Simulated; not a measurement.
A short materials screen. A quarter-wave layer cancels reflection when its index is the square root of the substrate's.

Si serves as the reference. The reference is the substrate, in air, at normal incidence and 1064 nm. Its own row shows the bare surface.

Levels of theory: ε∞: LDA, linear response, mean over directions (which differ by under 30 %); gap: HSE06, on its own or a semilocal cell. The HSE06 gaps are on its own cell throughout.

Runs started from generated or typed cells of the structure named: Si. ZnInGaO4 is an ordered model cell, with Zn and Ga on separate sites; in the real crystal they share one site at random. Spin–orbit coupling is left out unless named; it moves the gap of ZnInGaO4, ZnSnO3, β-Ga2O3 by under 0.05 eV. By their computed gaps these absorb at this wavelength, so their figures hold only nominally: Si.

Model: n = √ε∞; thickness = λ/4n; R = ((n_s − n²)/(n_s + n²))², n_s the substrate's index.

```csv
crystal,ε∞,E_g (eV),n,quarter wave (nm),reflectance (%)
ZnInGaO4 (R3m),4.49,3.03,3.073,87,20
"Si (diamond type), reference",13.3,1.14,3.647,73,32
ZnSnO3 (R3c),4.80,3.19,2.191,121,1.9
β-Ga2O3,4.08,4.17,2.020,132,0.31
```

Q: Check the column «n» against the rules: one row is wrong, and what depends on it inherits the slip. Find and correct it.

A: The row of ZnInGaO4 shows 3.073. From its own inputs, n = √4.49 = 2.119. Carried on: quarter wave: 1064/(4 × 2.119) = 126 nm; R = 100 × ((3.647 − 2.119²)/(3.647 + 2.119²))² = 1.1 %. The other rows agree with the rules.

With the correction: In order of reflectance, lowest first: β-Ga2O3 (0.31 ± 0.67) ≈ ZnInGaO4 (1.1 ± 1.2) ≈ ZnSnO3 (1.9 ± 1.6). The ± follows from allowances picked for this note (ε∞ 12 %, 0.075 % on the figure itself), carried to first order and added in quadrature, each row's own inputs moving alone; ≈ joins neighbours closer than their two ± added in quadrature.

ε∞ is the long-wavelength electronic value; dispersion raises indices towards the gap. Anisotropic crystals enter by their mean, and deposited films are often less dense. Where several phases of a formula are at hand, those over 0.1 eV/atom above the lowest were not drawn (by r²SCAN where it compared them, else by the largest value; a layered or molecular lowest phase counts only with a dispersion term); other phases could lie lower still. Crystals of Pb, Bi, Tl or Hg, those whose gap spin–orbit coupling moves by over 0.3 eV, and those of Te, I or Sb with no such test at hand were not drawn. Rows are a sample, mostly of low-index crystals, kept where two or more cut the reflection markedly; agreement with measurement did not enter. Limits of the draw: gap over 0.6 eV, ε∞ under 5.5 but for familiar substrates; for ε, a gap over 0.5 eV at its level, values under 300, no layered crystals; no unfamiliar magnets, and cubic perovskites only if shown or known to be stable. As a rule kept out of such tables: 4f compounds, open-shell compounds run without a Hubbard term, cells found unstable in the tests at hand, cells close to a higher symmetry, and runs set to a pressure or over 12 % in volume from the crystal's fullest run.
